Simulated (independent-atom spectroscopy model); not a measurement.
# Ion backscattering of Cs₂IrCl₅O

Material: Cs₂IrCl₅O, density 3.842 g/cm³ (from a DFT-relaxed cell). Simulated ion backscattering from a thin film (Rutherford cross sections with L'Ecuyer screening, mean atomic weights, no energy loss or resonances); ideal resolution, and atoms about as light as the ion give no peak.

Conditions: 3 MeV ⁷Li ions, scattering angle 150°.

```
energy (keV)  assignment  relative intensity  kinematic factor  cross section (b/sr)
         515           O                0.74            0.1716                0.0653
        1418          Cl                22.6            0.4728                 0.400
        2463          Cs               100.0            0.8210                  4.43
        2618          Ir                97.7            0.8726                  8.66
```

Q: How do the shares of the listed intensity compare with the atomic fractions?

A: Cs: 45.3 % of the intensity, 22.2 % of the atoms; Ir: 44.2 % of the intensity, 11.1 % of the atoms; Cl: 10.2 % of the intensity, 55.6 % of the atoms; O: 0.3 % of the intensity, 11.1 % of the atoms. The Rutherford cross section grows roughly as Z².
